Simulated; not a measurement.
CaF2:
```
CaF2
1.0
    3.63939     0.00000     0.00000
   -1.81969     3.15180     0.00000
    0.00000     0.00000     7.22940
Ca F
2 4
Cartesian
  0.00000   2.10120   1.80735
  1.81969   1.05060   5.42205
  0.00000   2.10120   4.28068
  1.81969   1.05060   0.66598
  1.81969   1.05060   2.94872
  0.00000   2.10120   6.56342
```

Relaxed with r²SCAN.

Problem. Give charges and volumes of the independent atoms from Bader basins, r²SCAN in a plane-wave PAW code.

Solution. 

```csv
atom,Bader charge (e),Bader volume (Å³)
Ca1,+1.68,12.8
F3,-0.84,14.3
```

Space group P6_3/mmc. The start of the workflow was typed in or built on a structure type; neither database checked (COD, Materials Project) lists it. It is not the phase usual at ambient conditions (space group No. 225). The r²SCAN relaxation kept the symmetry of its start; its stability against distortions is not shown here.

Potentials: the earlier of the program's two PAW sets. The files were generated under PBE; for other functionals the program regenerates the frozen cores, and for LDA and PBEsol the local potential too.
